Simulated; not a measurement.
# Calculated quadrupolar parameters for Na₆P₄W

The cell is a computed structure from the Materials Project (it need not be an observed phase), atoms as given.

Space group P6_3mc (No. 186); a = 9.1000, c = 7.1312 Å, γ = 120.00°.

```csv
site,Wyckoff,site symmetry,x,y,z
Na1,6c,.m.,0.2954,0.1477,0.7852
Na3,6c,.m.,0.4673,0.9347,0.6079
P13,6c,.m.,0.6112,0.8056,0.8937
P15,2b,3m.,0.6667,0.3333,0.8184
W,2b,3m.,0.3333,0.6667,0.9959
```

One atom of each set is listed.

Method: Kohn–Sham DFT, PBE, plane waves and PAW, scalar-relativistic, 420 eV cutoff, Γ-centred 4×4×5 k-points, Fermi–Dirac smearing 0.05 eV.

V_zz is the principal component of the electric field gradient with the largest magnitude, η = (V_xx − V_yy)/V_zz and C_Q = eQV_zz/h.

23Na: I = 3/2, Q = 104.0 mb. Nuclear quadrupole moments: year-2017 set (Pyykkö).

| site | atoms | first shell | V_zz (10²¹ V/m²) | η | C_Q (MHz) |
| --- | --- | --- | --- | --- | --- |
| Na1 | 6 | 4 P at 2.88–2.94 Å | 0.52 | 0.80 | 1.31 |
| Na3 | 6 | 6 P at 2.95–3.48 Å; also 2 W at 3.24–3.48 Å, 8 Na at 3.29–3.71 Å | -0.60 | 0.22 | -1.51 |
| P13 | 6 | 1 W at 2.31 Å; also 7 Na at 2.88–3.18 Å | -2.62 | 0.00 | – |
| P15 | 2 | 1 W at 2.30 Å; also 6 Na at 2.94–2.95 Å | -3.06 | 0.00 | – |
| W | 2 | 4 P at 2.30–2.31 Å | 0.96 | 0.00 | – |

An axis of threefold or higher order runs through P15 and W, so V_zz lies along it and η is zero. At P13 V_zz points along its bond to W (within 1°).

P, W have no stable isotope with a ground-state quadrupole moment in the table, so no C_Q is given.

The largest force is 0.3 eV/Å, so the atoms aren't at the calculated equilibrium and relaxing them would move these values. Without spin–orbit coupling the gradients at and beside W can be off by some per cent, at some sites by more.

Time and hardware: the run behind this (22 atoms in its input) needed 46 s on one thread of Intel Xeon 6975P-C (Granite Rapids). The command was `dft run input.yaml --threads 1 --pin off --max-ram 2560MiB --backend cpu --events-out ev --progress --plain --runs-dir out`. The host was shared, and the program was a development build.
